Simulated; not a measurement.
TiSi:
```cif
data_Si4Ti4
_chemical_formula_sum 'Ti4 Si4'
_space_group_name_H-M_alt 'Pnma'
_space_group_IT_number 62
_space_group_name_Hall '-P 2ac 2n'
_cell_length_a 6.45370
_cell_length_b 3.62084
_cell_length_c 4.96413
_cell_angle_alpha 90.000
_cell_angle_beta 90.000
_cell_angle_gamma 90.000
loop_
_space_group_symop_operation_xyz
  'x, y, z'
  '-x, -y, -z'
  '-x+1/2, -y, z+1/2'
  'x+1/2, y, -z+1/2'
  'x+1/2, -y+1/2, -z+1/2'
  '-x+1/2, y+1/2, z+1/2'
  '-x, y+1/2, -z'
  'x, -y+1/2, z'
loop_
_atom_site_label
_atom_site_type_symbol
_atom_site_symmetry_multiplicity
_atom_site_Wyckoff_symbol
_atom_site_fract_x
_atom_site_fract_y
_atom_site_fract_z
_atom_site_occupancy
Ti1 Ti 4 c 0.17604 0.25000 0.12932 1
Si1 Si 4 c 0.04422 0.25000 0.64647 1
```

Relaxed with PBEsol.

Question: Decompose the optical modes at the zone centre into irreducible representations, and say which are infrared and Raman allowed.

Answer: Point group mmm: Γ_opt = 4Ag + 2Au + 2B1g + 3B1u + 4B2g + B2u + 2B3g + 3B3u. Infrared: B1u, B2u, B3u. Raman: Ag, B1g, B2g, B3g.

Question: Assign frequencies (DFPT, PBEsol in a plane-wave PAW code).

Answer: B3u 170, Ag 187, B1g 201, B2g 214, Au 250, B3g 251, Ag 255, B1u 261, B2g 274, Au 302, B1u 337, B2g 342, B3u 347, Ag 355, B1u 380, B2u 381, B3u 402, Ag 417, B2g 419, B3g 441, B1g 463 cm⁻¹.

Subscripts of B labels follow the axes of the standard setting.

The workflow started from a Materials Project entry (that database holds measured and hypothetical structures alike); the Crystallography Open Database copy checked does not list it. COD files the formula under space group No. 25. Its standing as an ambient phase is unchecked. Symmetry was held in the PBEsol relaxation; its stability against distortions is not shown here. No spin polarisation was allowed. As this level gives no gap, phonon frequencies hold no LO–TO term and depend on the k-mesh and smearing (Fermi–Dirac, 0.1 eV here).

Potentials: the earlier of the program's two PAW sets. The files were generated under PBE; for other functionals the program regenerates the frozen cores, and for LDA and PBEsol the local potential too.
